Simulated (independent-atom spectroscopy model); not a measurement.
X-ray reflectivity of Ni / Si

Model calculation of the specular X-ray reflectivity by Parratt recursion with Névot-Croce roughness and Henke factors; no beam divergence or background; θ is the grazing angle of incidence, not 2θ. Photon energy 8047.8 eV; layers from the top.

| layer | density (g/cm³) | thickness (nm) | roughness of its top (nm) |
| --- | --- | --- | --- |
| Ni | 8.42 | 9.96 | 0.98 |
| Si | 2.33 | substrate | 0.49 |

```
θ (°)  log₁₀ R
  0.1    -0.01
 0.15    -0.01
  0.2    -0.01
 0.25    -0.03
  0.3    -0.07
 0.35    -0.15
  0.4    -0.31
 0.45    -0.61
  0.5    -1.12
 0.55    -2.02
  0.6    -3.22
 0.65    -2.20
  0.7    -2.01
 0.75    -2.05
  0.8    -2.23
 0.85    -2.57
  0.9    -3.12
 0.95    -4.21
    1    -3.92
 1.05    -3.40
  1.1    -3.24
 1.15    -3.25
  1.2    -3.38
 1.25    -3.62
  1.3    -3.98
 1.35    -4.39
  1.4    -4.53
 1.45    -4.37
  1.5    -4.26
 1.55    -4.24
  1.6    -4.32
 1.65    -4.46
  1.7    -4.65
 1.75    -4.85
  1.8    -5.00
 1.85    -5.05
  1.9    -5.06
 1.95    -5.09
    2    -5.14
 2.05    -5.24
  2.1    -5.35
 2.15    -5.47
  2.2    -5.58
 2.25    -5.68
  2.3    -5.75
 2.35    -5.82
  2.4    -5.89
 2.45    -5.97
  2.5    -6.06
 2.55    -6.16
  2.6    -6.26
 2.65    -6.35
  2.7    -6.44
 2.75    -6.52
  2.8    -6.61
 2.85    -6.70
  2.9    -6.79
 2.95    -6.88
    3    -6.98
 3.05    -7.07
```

The reflectivity stays below one half from 0.4° on. Away from its ends the grid shows 3 minima deeper than 0.02 in log₁₀ R, and log₁₀ R is -7.1 at 3.05°.
